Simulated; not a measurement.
HfBrN:
```cif
data_Br2Hf2N2
_chemical_formula_sum 'Br2 N2 Hf2'
_space_group_name_H-M_alt 'Pmmn :1'
_space_group_IT_number 59
_space_group_name_Hall 'P 2 2ab -1ab'
_cell_length_a 3.58306
_cell_length_b 4.14201
_cell_length_c 9.78480
_cell_angle_alpha 90.000
_cell_angle_beta 90.000
_cell_angle_gamma 90.000
loop_
_space_group_symop_operation_xyz
  'x, y, z'
  '-x, -y, z'
  'x+1/2, -y+1/2, -z'
  '-x+1/2, y+1/2, -z'
  '-x+1/2, -y+1/2, -z'
  'x+1/2, y+1/2, -z'
  '-x, y, z'
  'x, -y, z'
loop_
_atom_site_label
_atom_site_type_symbol
_atom_site_symmetry_multiplicity
_atom_site_Wyckoff_symbol
_atom_site_fract_x
_atom_site_fract_y
_atom_site_fract_z
_atom_site_occupancy
Br1 Br 2 a 0.00000 0.00000 0.69804 1
N1 N 2 a 0.00000 0.00000 0.03149 1
Hf1 Hf 2 b 0.00000 0.50000 0.08809 1
```

Relaxed at zero pressure with plane-wave PAW PBE.

Problem. The volume is raised by 6 % and shape and atoms relax at that volume. What pressure results, and how do the axes share the change?

Solution. -0.1 GPa; a 0.0 %, b 0.0 %, c 5.9 %; the energy rises by 0 meV/atom.

Problem. The gap sampled on the k-mesh is 2.10 eV before. And after?

Solution. 2.10 eV.

Problem. Give the new structure.

Solution. 
Space group Pmmn, origin choice 1 (No. 59); a = 3.5839 Å, b = 4.1430 Å, c = 10.3668 Å, α = 90.00°, β = 90.00°, γ = 90.00°

| atom | site | symmetry | x | y | z |
|---|---|---|---|---|---|
| Br | 2a | mm2 | 0.0000 | 0.0000 | 0.7150 |
| N | 2a | mm2 | 0.0000 | 0.0000 | 0.0297 |
| Hf | 2b | mm2 | 0.0000 | 0.5000 | 0.0831 |

The phase is kept; no other phase was compared at this pressure.

The workflow started from an entry of the Crystallography Open Database (COD). Its standing as an ambient phase is unchecked. Symmetry was held in the PBE relaxation; whether a distortion lowers the energy is not shown. No spin polarisation was allowed. A crystal of weakly bound layers computed without a dispersion correction: the cell and the soft elastic constants depend strongly on that. Scalar-relativistic: spin–orbit coupling is off unless named, which matters more the heavier the elements.

Potentials: the later of the program's two PAW sets.
